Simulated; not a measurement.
hypothetical WGe₂ (fluorite type, space group Fm-3m)

```xyz
3
Lattice="0.0000 3.0245 3.0245 3.0245 0.0000 3.0245 3.0245 3.0245 0.0000" Properties=species:S:1:pos:R:3 pbc="T T T"
W      0.0000     0.0000     0.0000
Ge     1.5122     1.5122     1.5122
Ge     4.5367     4.5367     4.5367
```

The cubic crystal is stretched along [111] and shrunk across it; the ratio is the stretch along the axis over the stretch across it, 1 for the crystal above. The volume and the fractional atomic positions are held. The atoms could lower the energy by moving, so these are clamped-ion values.

Computed with PBEsol (plane waves to 420 eV, PAW, scalar-relativistic). E is the zero-smearing estimate. Stress and pressure are positive under compression. Left out: 6 of 17 points, with atoms too close for the PAW data. Meshes differ from point to point; differences under 0.01 eV/atom mean nothing. k meshes: 13×13×13, 14×14×14. σ∥ − σ⊥ is the stress along the axis minus that across it. Spin-orbit coupling is left out, though W is heavy. The PAW data are the program's earlier set. WGe2 is run without spin polarisation. WGe2 was placed on the fluorite prototype; in this space group it isn't among the measured cells at hand, so it is a hypothetical phase, unless it forms under other conditions. WGe2 was relaxed with its symmetry unable to fall. The zero of ΔE is the cubic cell at ratio 1.

| ratio | ΔE (eV/atom) | P (GPa) | σ∥ − σ⊥ (GPa) |
|---|---|---|---|
| 0.726 | 1.01 | 21.7 | ? |
| 0.783 | 0.52 | 11.8 | 67.9 |
| 0.840 | 0.23 | 5.6 | 40.8 |
| 0.897 | 0.07 | 2.0 | 20.4 |
| 0.954 | 0.01 | 0.3 | 6.9 |
| 1.000 | 0.00 | 0.0 | 0.0 |
| 1.011 | 0.00 | 0.0 | ? |
| 1.069 | 0.02 | 0.5 | -6.6 |
| 1.126 | 0.05 | 1.6 | ? |
| 1.183 | 0.09 | 3.0 | -9.6 |
| 1.240 | 0.12 | 4.5 | ? |

Q: Fill in the missing entries.

A: 
- 0.726, σ∥ − σ⊥ (GPa): 103.4
- 1.011, σ∥ − σ⊥ (GPa): -1.3
- 1.126, σ∥ − σ⊥ (GPa): -9.3
- 1.240, σ∥ − σ⊥ (GPa): -9.2

(A scan under strain: stresses follow from slopes of the energy per volume, elastic moduli from its curvatures.)
